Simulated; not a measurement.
A starting guess for ScAg3:

```xyz
4
Lattice="4.1987 0.0000 0.0000 0.0000 4.1987 0.0000 0.0000 0.0000 4.1987" Properties=species:S:1:pos:R:3 pbc="T T T"
Ag     0.0000     2.0993     2.0993
Ag     2.0993     2.0993     0.0000
Ag     2.0993     0.0000     2.0993
Sc     0.0000     0.0000     0.0000
```

Q: What pressure does PBE (plane waves, PAW) find here?

A: 2.8 GPa.

Q: Cell and atoms are relaxed under the start's symmetry. What changes?

A: The volume grows by 3.2 % and the energy changes by -5 meV/atom; space group Pm-3m. Structure at the end of this first relaxation, on a coarse k-mesh:
```xyz
4
Lattice="4.2436 0.0000 0.0000 0.0000 4.2436 0.0000 0.0000 0.0000 4.2436" Properties=species:S:1:pos:R:3 pbc="T T T"
Ag     0.0000     2.1218     2.1218
Ag     2.1218     2.1218     0.0000
Ag     2.1218     0.0000     2.1218
Sc     0.0000     0.0000     0.0000
```

The start of the workflow was typed in or built on a structure type; neither database checked (COD, Materials Project) lists it. Whether it is the stable phase at ambient conditions was not checked. The cell was relaxed with PBE under the symmetry of its start; whether a distortion lowers the energy is not shown. The run is not spin-polarised.

Potentials: the earlier of the program's two PAW sets.
